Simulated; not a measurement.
Cd2SeS in space group P3m1 (No. 156; Cd on 1a, Cd on 1b, Se on 1b, S on 1a) under volume change, DFT-LDA with PAW potentials, shape and atoms relaxed at each volume.

| V (Å³/atom) | E − E(relaxed) (meV/atom) | P (GPa) | gap on the k-mesh (eV) |
|---|---|---|---|
| 23.146 | 47.6 | 7.28 | 0.78 |
| 23.909 | 19.9 | 4.43 | 0.72 |
| 24.672 | 4.7 | 2.03 | 0.66 |
| 25.435 | 0.0 | 0.00 | 0.60 |
| 26.198 | 4.2 | -1.72 | 0.54 |
| 26.961 | 15.9 | -3.16 | 0.48 |
| 27.724 | 34.0 | -4.39 | 0.43 |

Task: What does a third-order Birch–Murnaghan fit give for V₀, B₀ and B′?

Result: V₀ = 25.44 Å³/atom, B₀ = 62.1 GPa, B′ = 4.6.

Task: How does the gap respond to pressure near equilibrium?

Result: dE_g/d ln V ≈ -1.9 eV, so dE_g/dP = −(dE_g/d ln V)/B₀ ≈ 31 meV/GPa (for the gap sampled on this mesh).

The first step of the workflow began from a Materials Project structure, measured or hypothetical; the Crystallography Open Database copy checked does not list it. Whether it is the stable phase at ambient conditions was not checked. The LDA relaxation kept the symmetry of its start; of distortions, only those at the zone centre were tested. Scalar-relativistic: spin–orbit coupling is off unless named, which matters more the heavier the elements.

Potentials: the later of the program's two PAW sets.
